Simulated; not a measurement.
Zr:
```cif
data_Zr3
_chemical_formula_sum 'Zr3'
_space_group_name_H-M_alt 'P6/mmm'
_space_group_IT_number 191
_space_group_name_Hall '-P 6 2'
_cell_length_a 4.97143
_cell_length_b 4.97143
_cell_length_c 3.11211
_cell_angle_alpha 90.000
_cell_angle_beta 90.000
_cell_angle_gamma 120.000
loop_
_atom_site_label
_atom_site_type_symbol
_atom_site_symmetry_multiplicity
_atom_site_Wyckoff_symbol
_atom_site_fract_x
_atom_site_fract_y
_atom_site_fract_z
_atom_site_occupancy
Zr1 Zr 1 a 0.00000 0.00000 0.00000 1
Zr2 Zr 2 d 0.33333 0.66667 0.50000 1
```

Relaxed with PBEsol.

Q: Which orbitals make up the states near the Fermi level in PBEsol (plane waves, PAW)?

A: Within 0.5 eV of the Fermi level: Zr 4d 89 %, Zr 5s 6 %. Projections are on Löwdin-orthogonalised atomic valence shells; empty p or d shells of many metals are not among them.

Q: Tabulate the density of states.

A: States/eV per cell of 3 atoms, in 0.25 eV bins, energy from the Fermi level.

```csv
E (eV),total,Zr 4d,Zr 5s,Zr 4p
-5.70,0.00,0.00,0.00,0.00
-5.45,0.08,0.00,0.07,0.00
-5.20,0.16,0.00,0.14,0.00
-4.95,0.22,0.00,0.20,0.00
-4.70,0.28,0.01,0.25,0.01
-4.45,0.34,0.01,0.30,0.01
-4.20,0.41,0.02,0.35,0.01
-3.95,0.50,0.05,0.41,0.02
-3.70,0.63,0.10,0.49,0.02
-3.45,0.91,0.24,0.61,0.03
-3.20,0.91,0.31,0.55,0.03
-2.95,2.80,1.73,0.97,0.05
-2.70,3.13,2.18,0.84,0.05
-2.45,3.23,2.57,0.58,0.05
-2.20,3.81,3.04,0.66,0.07
-1.95,3.40,2.93,0.37,0.06
-1.70,4.24,3.73,0.37,0.08
-1.45,4.29,3.92,0.24,0.07
-1.20,3.30,3.04,0.14,0.05
-0.95,3.84,3.53,0.14,0.07
-0.70,4.75,4.27,0.21,0.09
-0.45,4.08,3.62,0.20,0.07
-0.20,1.86,1.65,0.12,0.02
0.05,3.30,2.94,0.21,0.04
0.30,4.09,3.65,0.28,0.04
0.55,3.51,3.12,0.23,0.03
0.80,3.42,3.02,0.24,0.03
1.05,4.62,4.07,0.25,0.04
1.30,6.75,6.07,0.25,0.06
1.55,5.65,5.03,0.20,0.06
1.80,3.30,2.99,0.14,0.02
2.05,2.97,2.73,0.12,0.01
```

This is a known high-pressure phase of the composition, computed here at zero pressure and temperature. The PBEsol relaxation kept the symmetry of its start; of distortions, only those at the zone centre were tested. No spin polarisation was allowed. Scalar-relativistic: spin–orbit coupling is off unless named, which matters more the heavier the elements.

Potentials: the earlier of the program's two PAW sets. The files were generated under PBE; for other functionals the program regenerates the frozen cores, and for LDA and PBEsol the local potential too.
